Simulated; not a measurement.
# YRh₅ on a mismatched substrate

Theory: DFT r2SCAN, scalar-relativistic, plane waves, PAW. Run with 500 eV cutoff, 12×12×8 k-mesh, Gaussian smearing of 0.10 eV, no spin polarisation.

Reference structure (relaxed):

```yaml
crystal:
  lattice:
    - [5.18211, 0.00000, 0.00000]
    - [-2.59105, 4.48784, 0.00000]
    - [0.00000, 0.00000, 4.29105]
  atoms:
    - { symbol: Y, position: [0.00000, 0.00000, 0.00000] }
    - { symbol: Rh, position: [0.33333, 0.66667, 0.00000] }
    - { symbol: Rh, position: [0.66667, 0.33333, 0.00000] }
    - { symbol: Rh, position: [0.50000, 0.00000, 0.50000] }
    - { symbol: Rh, position: [0.50000, 0.50000, 0.50000] }
    - { symbol: Rh, position: [0.00000, 0.50000, 0.50000] }
```

The a-b plane is strained alike in both directions, as on a substrate, while c and the atoms relax within the symmetry that the strain leaves. Stress is positive in compression; energies are free energies at the smearing used, per atom. In a metal the modulus and the response of c depend on the k mesh and the smearing, and in simple metals such as Al they can be off by tens of per cent.

| strain (%) | c (Å) | σ in plane (GPa) | ΔE (meV/atom) |
| --- | --- | --- | --- |
| -2.0 | 4.3496 | 7.84 | 15.77 |
| -1.0 | 4.3194 | 3.76 | 3.84 |
| +0.0 | 4.2911 | 0.00 | 0.00 |
| +1.0 | 4.2637 | -3.40 | 3.60 |
| +2.0 | 4.2356 | -6.36 | 13.86 |

Q: Get the biaxial modulus twice, from the stresses and from the energies of the innermost pair.

A: From stress: M = −Δσ/Δε = (3.76 − (-3.40)) / 0.020 = 358 GPa. Two in-plane directions each store σε/2, so the energy density is Mε²: M = (mean ΔE)/(V ε²) = 3.72 meV / (16.632 Å³ × 0.010²) × 0.16022 GPa Å³/meV = 359 GPa. The two agree.

Q: How well does Mε², with M from the stresses, predict the outermost points?

A: 14.9 meV predicted against 15.8 computed at -2.0 %; 14.9 meV predicted against 13.9 computed at +2.0 %. Compression costs more than stretching, the usual sign of bonds that stiffen as they shorten.

Q: How does c respond, and up to what thickness can a film with 1 % or 2 % misfit stay coherent on a thick substrate?

A: c answers with ε_c = −0.65 ε. In an isotropic solid that ratio is 2ν/(1 − ν), so ν = r/(2 + r) = 0.25. A film of thickness h stores Mε²h per area, 35.8 mJ/m² per nm at 1 %. The Matthews–Blakeslee balance for pure edge misfit dislocations, h = b/(8πf(1 + ν)) × (ln(h/b) + 1), with b taken as the in-plane vector a = 5.18 Å, solved by iteration, gives 5.6 nm at f = 1 % and 1.9 nm at 2 %. This is an isotropic estimate in which the moduli cancel; the real Burgers vector, glide system, anisotropy and slow kinetics can shift it by a factor of a few, mostly upward.

Wall-clock times with 6 atoms in the input, where recorded: r2SCAN single point, 59 s; r2SCAN cell relaxation (4 runs), 3.5 to 4.1 min each. They ran on one thread of Arm Neoverse V2. Launch command: `dft run input.yaml --threads 1 --pin off --max-ram 2560MiB --backend cpu --events-out ev --progress --plain --runs-dir out`. The times give a sense of scale, and aren't a controlled comparison. The hosts were shared with other jobs. The program was a development build.
